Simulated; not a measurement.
# Property card for BaTiO₃

BaTiO₃:
```xyz
5
Lattice="0.0000 2.8291 -2.8395 0.0000 2.8291 2.8395 3.9498 0.0000 0.0000" Properties=species:S:1:pos:R:3 pbc="T T T"
Ba     0.0000     2.8291    -2.8181
Ti     1.9749     2.8291     0.0939
O      1.9749     4.2183     1.3392
O      1.9749     1.4398     1.3392
O      0.0000     2.8291    -0.0684
```

Space group Amm2 (No. 38); conventional cell a = 3.9498 Å, b = 5.6581 Å, c = 5.6789 Å, α = β = γ = 90.00°.

Method: the unnamed program at the PBEsol level (PAW). Structure relaxed to zero pressure with the same functional. Other levels are named where they apply.

Cell and energy:

- Volume per atom = 12.69 Å³
- Density = 6.10 g/cm³
- Formation energy from the elements (no fitted shifts) = -3.18 eV/atom

Electronic structure:

- Band gap: 2.15 eV (indirect)
- Valence-band maximum: at T (k = 0.500, 0.500, 0.500 in fractions of the reciprocal vectors)
- Conduction-band minimum: at Γ
- Smallest direct gap on the standard path: 2.46 eV
- Electron effective mass: 0.47, 0.76, 1.1 mₑ (principal values)
- Electron effective mass with spin–orbit coupling: 0.47, 0.77, 1.1 mₑ (principal values)
- HSE06 gap on the PBEsol cell: 3.64 eV
- Gap with spin–orbit coupling: 2.15 eV

Mechanics:

- Bulk modulus (Birch–Murnaghan fit): 123 GPa
- Pressure derivative B′: 9.0

Dielectric response:

* **Electronic dielectric constant ε∞ (DFPT)**: 6.35 (xx), 6.10 (yy), 5.71 (zz)
* **Born charges (a third of the trace)**: Ba +2.80, Ti +6.37, O -3.19 to -2.99 e
* **Largest static χ(2) component**: 46 pm/V

Phonons:

- Highest zone-centre frequency (without LO–TO term): 519 cm⁻¹
- Zone-centre stability: unstable, softest mode 72i cm⁻¹

This is a known low-temperature phase of the composition, computed here at zero pressure and temperature. Symmetry was held in the PBEsol relaxation. The run is not spin-polarised. The references are the lowest solids computed at this level, not always the standard phases (solids in place of the gases). Spin–orbit coupling is left out wherever it is not named.

Potentials: the earlier of the program's two PAW sets. The files were generated under PBE; for other functionals the program regenerates the frozen cores, and for LDA and PBEsol the local potential too.
